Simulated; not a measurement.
# InP: what symmetry allows forces and stress to be

```xyz
4
Lattice="4.1900 0.0000 0.0000 -2.0950 3.6287 0.0000 0.0000 0.0000 6.4656" Properties=species:S:1:pos:R:3 pbc="T T T"
In    2.0950    1.2096    3.5024
In    0.0000    2.4191   -0.3444
P     2.0950    1.2096    5.8150
P     0.0000    2.4191    2.3418
```

Level of theory: DFT PBEsol, scalar-relativistic, plane waves, PAW.

Plane waves to 420 eV, a k mesh through Γ of 12×12×6 on the computed 4-atom cell and Gaussian smearing (0.05 eV); no spin polarisation.

This distorted cell has space group P3m1, with 6 operations.

**Question.** Without a calculation: in which directions can each atom feel a force?

**Answer.** A force must be left unchanged by every operation that keeps its atom in place, so it lies in the space that those operations leave fixed. Atoms that the group maps onto each other feel forces of one size.
| atom | site symmetry | operations at the site | equivalent to atom | allowed force (Cartesian) |
| --- | --- | --- | --- | --- |
| In1 | 3m. | 6 | 1 | along (0.00, 0.00, 1.00) |
| In2 | 3m. | 6 | 2 | along (0.00, 0.00, 1.00) |
| P3 | 3m. | 6 | 3 | along (0.00, 0.00, 1.00) |
| P4 | 3m. | 6 | 4 | along (0.00, 0.00, 1.00) |

That leaves 4 independent force components of 12, tied by 1 condition that the forces sum to zero, so 3 remain. A relaxation in this cell that keeps the symmetry moves the atoms in these directions alone.

**Question.** And the stress tensor?

**Answer.** It must be invariant under the point group, which leaves 2 independent components: yz, xz, xy vanish; xx = yy.

**Question.** Do the computed values obey this?

**Answer.** Yes. Forces (eV/Å):
```
In1  0.000  0.000 -4.329
In2  0.000  0.000  1.950
P3   0.000  0.000  1.358
P4   0.000  0.000  1.021
```

Stress (GPa, compression positive, xx yy zz yz xz xy): 1.73 1.73 7.41 0.00 0.00 0.00. The program imposes the same operations on density, forces and stress, so this confirms the analysis and is no independent test of the calculation.

This wurtzite form isn't the usual stable structure of the compound.

The PBEsol single point behind this (4 atoms in its input) took 20 s (wall time) on one thread (processor not recorded). The program was a development build.
